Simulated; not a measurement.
Data sheet: NaCl₃ (DFT)

NaCl₃:
Space group Pm-3n (No. 223); a = 5.4608 Å, b = 5.4608 Å, c = 5.4608 Å, α = 90.00°, β = 90.00°, γ = 90.00°

```json
[
 {"atom": "Na", "site": "2a", "symmetry": "m-3.", "x": "0.0000", "y": "0.0000", "z": "0.0000"},
 {"atom": "Cl", "site": "6d", "symmetry": "-4m.2", "x": "0.0000", "y": "0.2500", "z": "0.5000"}
]
```

Space group Pm-3n (No. 223), A15 (Cr3Si type); conventional cell a = b = c = 5.4608 Å, α = β = γ = 90.00°.

Method: plane-wave PAW r²SCAN. The cell and atoms are relaxed at this level. Other levels are named where they apply.

### Cell and energy

| Quantity | Value |
|---|---|
| Volume per atom | 20.36 Å³ |
| Density | 2.64 g/cm³ |
| Formation energy from the elements (no fitted shifts) | -0.71 eV/atom |

### Electronic structure

| Item | Value |
|---|---|
| Electronic character | metallic (no gap) |
| Density of states at the Fermi level | 0.48 states/eV per atom (mean over ±0.08 eV) |

### Mechanics

| Item | Value |
|---|---|
| Bulk modulus (Birch–Murnaghan fit) | 35.4 GPa |
| Pressure derivative B′ | 5.0 |

### Phonons

| Property | Result |
|---|---|
| Highest zone-centre frequency | 186 cm^-1 |
| Zone-centre stability | unstable, softest mode 86i cm⁻¹ |

### Charges

| Item | Result |
|---|---|
| Bader charges | Na +0.91, Cl -0.30 e |

The workflow started from a Materials Project entry (that database holds measured and hypothetical structures alike); the Crystallography Open Database copy checked does not list it. Whether it is the stable phase at ambient conditions was not checked. The cell was relaxed with r²SCAN under the symmetry of its start. As this level gives no gap, phonon frequencies hold no LO–TO term and depend on the k-mesh and smearing (Fermi–Dirac, 0.1 eV here). The references are the lowest solids computed at this level, not always the standard phases (solids in place of the gases).

Potentials: the earlier of the program's two PAW sets. The files were generated under PBE; for other functionals the program regenerates the frozen cores, and for LDA and PBEsol the local potential too.
